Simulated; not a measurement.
Values for one crystal, relaxed and computed with DFT-PBEsol with PAW potentials; other levels are named.

Volume per atom: 17.59 Å³
Electronic character: metallic (no gap)
Pressure derivative B′: 4.6
Mechanical stability: stable (all eigenvalues of C positive)
Gap with spin–orbit coupling: none (metallic)
Bulk modulus (Birch–Murnaghan fit): 243 GPa
Zone-centre stability: no imaginary mode at Γ

Problem. Pick the material that matches.
(A) CoW, Cmcm (W on 4c, Co on 4c)
(B) BePt, nearly CsCl type
(C) MoW, CsCl type
(D) PtW, rock salt

Solution. D, PtW, rock salt

Space group Fm-3m (rock salt). The start of the workflow was typed in or built on a structure type; neither database checked (COD, Materials Project) lists it. Its standing as an ambient phase is unchecked. Symmetry was held in the PBEsol relaxation. The run is not spin-polarised. Its formation energy is positive at this level, so the cell may be metastable or incomplete. Scalar-relativistic: spin–orbit coupling is off unless named, which matters more the heavier the elements.

Potentials: the earlier of the program's two PAW sets. The files were generated under PBE; for other functionals the program regenerates the frozen cores, and for LDA and PBEsol the local potential too.
